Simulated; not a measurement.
## Y₃Si₅: computed property card

Y3Si5:
```
Y3Si5
1.0
    6.49870     0.00000     0.00000
   -3.24935     5.62804     0.00000
    0.00000     0.00000     4.15446
Y Si
3 5
Cartesian
 -2.09764   3.63323   0.00000
  4.19529   0.00000   0.00000
  1.15171   1.99482   0.00000
  3.24935   1.87601   2.07723
  0.00000   3.75203   2.07723
 -0.85333   1.47801   2.07723
  1.70666   0.00000   2.07723
  2.39602   4.15003   2.07723
```

Space group P-62m (No. 189); conventional cell a = b = 6.4987 Å, c = 4.1545 Å, α = β = 90.00°, γ = 120.00°.

Method: plane-wave PAW PBEsol. Structure relaxed to zero pressure with the same functional. Other levels are named where they apply.

### Cell and energy

| Item | Result |
|---|---|
| Volume per atom | 18.99 Å³ |
| Density | 4.45 g/cm³ |
| Formation energy from the elements (no fitted shifts) | -774 meV/atom |

### Electronic structure

| Item | Value |
|---|---|
| Electronic character | metallic (no gap) |
| Density of states at the Fermi level | 0.35 states/eV per atom (mean over ±0.08 eV) |
| Gap with spin–orbit coupling | none (metallic) |

### Mechanics

| Item | Value |
|---|---|
| Bulk modulus (Birch–Murnaghan fit) | 86.7 GPa |
| Pressure derivative B′ | 5.3 |
| Elastic constants (relaxed ions, GPa) | C11 = 169, C12 = 19.4, C13 = 62.0, C33 = 179, C44 = 88.2 |
| Mechanical stability | stable (all eigenvalues of C positive) |
| Hill bulk and shear moduli | 88.4 and 73.4 GPa |
| Young's modulus | 172 GPa |
| Poisson's ratio | 0.17 |
| Debye temperature from the elastic constants | 499 K |

### Phonons

| Quantity | Value |
|---|---|
| Highest zone-centre frequency | 396 cm⁻¹ |
| Zone-centre stability | no imaginary mode at Γ |

The start of the workflow was typed in or built on a structure type; neither database checked (COD, Materials Project) lists it. Whether it is the stable phase at ambient conditions was not checked. The cell was relaxed with PBEsol under the symmetry of its start. No spin polarisation was allowed. As this level gives no gap, shear constants depend on the k-mesh and smearing (Fermi–Dirac, 0.1 eV here). As this level gives no gap, phonon frequencies hold no LO–TO term and depend on the k-mesh and smearing (Fermi–Dirac, 0.1 eV here). The references are the lowest solids computed at this level, not always the standard phases. Scalar-relativistic: spin–orbit coupling is off unless named, which matters more the heavier the elements.

Potentials: the earlier of the program's two PAW sets. The files were generated under PBE; for other functionals the program regenerates the frozen cores, and for LDA and PBEsol the local potential too.
